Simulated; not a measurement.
Ti4H3NS8 in space group P3m1 (No. 156; Pearson symbol hP16) at seven volumes, DFT-r²SCAN+D4 with PAW potentials, shape and atoms relaxed at each. One row is withheld.

| V (Å³/atom) | P (GPa) | gap on the k-mesh (eV) |
|---|---|---|
| 19.863 | 1.18 | 0.27 |
| 20.517 | 0.66 | 0.29 |
| 21.172 | ? | ? |
| 21.827 | 0.00 | 0.32 |
| 22.482 | -0.19 | 0.33 |
| 23.137 | -0.30 | 0.34 |
| 23.791 | -0.37 | 0.35 |

Q: Fit the shown pressures and predict the withheld one.

A: P = (3/2)B₀(x^(7/2) − x^(5/2))[1 + (3/4)(B′ − 4)(x − 1)] with x = (V₀/V)^(2/3). Least squares on the six rows gives V₀ = 21.828 Å³/atom, B₀ = 7.5 GPa, B′ = 11.74. At V = 21.172, x = 1.0206 and P = 0.27 GPa. The run itself gave 0.27 GPa.

Q: Do the same for the gap.

A: A parabola in y = ln(V/V₀) gives E_g = 0.32 + (0.4)y + (-1)y² eV; at y = -0.0305 that is 0.31 eV. The run gave 0.31 eV.

The cell is a constructed one: layered 1T-TiS₂ with ammonia between the layers, one NH₃ molecule for four TiS₂ units; neither database checked (COD, Materials Project) lists it. Whether it is the stable phase at ambient conditions was not checked. Symmetry was held in the r²SCAN+D4 relaxation; whether a distortion lowers the energy is not shown. The run is not spin-polarised.

Potentials: the later of the program's two PAW sets.
